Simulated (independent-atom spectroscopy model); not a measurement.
X-ray reflectivity of Ga₂O₃ / Si

Calculated: specular X-ray reflectivity by Parratt recursion with Névot-Croce roughness and Henke factors; no beam divergence or background; θ is the grazing angle of incidence, not 2θ. Photon energy 10000 eV; layers from the top.

```
layer  density (g/cm³)  thickness (nm)  roughness of its top (nm)
Ga₂O₃             5.82            1.96                       0.65
   Si             2.33       substrate                       0.65
```

(θ (°), log₁₀ R): (0.100, -0.01), (0.150, -0.02), (0.200, -0.67), (0.250, -1.18), (0.300, -1.48), (0.350, -1.71), (0.400, -1.91), (0.450, -2.08), (0.500, -2.24), (0.550, -2.39), (0.600, -2.54), (0.650, -2.68), (0.700, -2.82), (0.750, -2.96), (0.800, -3.10), (0.850, -3.25), (0.900, -3.39), (0.950, -3.54), (1.000, -3.69), (1.050, -3.85), (1.100, -4.01), (1.150, -4.18), (1.200, -4.36), (1.250, -4.54), (1.300, -4.72), (1.350, -4.92), (1.400, -5.13), (1.450, -5.34), (1.500, -5.57), (1.550, -5.81), (1.600, -6.06), (1.650, -6.32), (1.700, -6.58), (1.750, -6.83), (1.800, -7.04), (1.850, -7.21), (1.900, -7.31), (1.950, -7.37), (2.000, -7.41), (2.050, -7.46), (2.100, -7.52), (2.150, -7.59), (2.200, -7.67), (2.250, -7.76), (2.300, -7.87), (2.350, -7.98), (2.400, -8.11), (2.450, -8.24), (2.500, -8.39), (2.550, -8.54), (2.600, -8.70), (2.650, -8.88)

The reflectivity stays below one half from 0.2° on. Away from its ends the grid shows no minima deeper than 0.02 in log₁₀ R, and log₁₀ R is -8.9 at 2.65°.
